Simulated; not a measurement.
The cell below belongs to a search over invented structures; it isn't taken from experiment.

Input and command of a plane-wave DFT calculation:

```yaml
crystal:
  lattice:
    - [-2.9941528651, 2.9941528651, 5.9126374237]
    - [2.9941528651, -2.9941528651, 5.9126374237]
    - [2.9941528651, 2.9941528651, -5.9126374237]
  atoms:
    - { symbol: Mg, position: [0.875, 0.4189666969, 0.0439666969] }
    - { symbol: Mg, position: [0.375, 0.8310333031, 0.9560333031] }
    - { symbol: Mg, position: [0.5810333031, 0.625, 0.4560333031] }
    - { symbol: Mg, position: [0.1689666969, 0.125, 0.5439666969] }
    - { symbol: Te, position: [0.75, 0.25, 0.5] }
    - { symbol: Te, position: [0.0, 0.0, 0.0] }
    - { symbol: S, position: [0.25, 0.75, 0.5] }
    - { symbol: S, position: [0.5, 0.5, 0.0] }
basis:
  ecutwfc: 420
kpoints:
  mp_grid: { grid: [6, 6, 6] }
hamiltonian:
  xc: pbe
scf:
  occupations: { method: gaussian, width: 0.02 }
output:
  forces: true
  stress: true
  eigenvalues: true
relax:
  adjacent_minimum: "off"
  f_tol: 0.01
  max_steps: 30
  cell: { stress_tol: 0.1, fix: [volume] }
```

```bash
dft run input.yaml --threads 1 --pin off --max-ram 2560MiB --backend cpu --events-out ev --progress --plain --runs-dir out
```

Processor: AMD EPYC 7571, 1 thread, on a host shared with other jobs.

Q: Estimate time, memory and problem size.

A: About 3.5 min, peak memory 0.64 GiB. It solves 51 bands at 30 k points (after reduction by symmetry) with about 4139 plane waves, in 14 SCF iterations over 3 ionic steps.
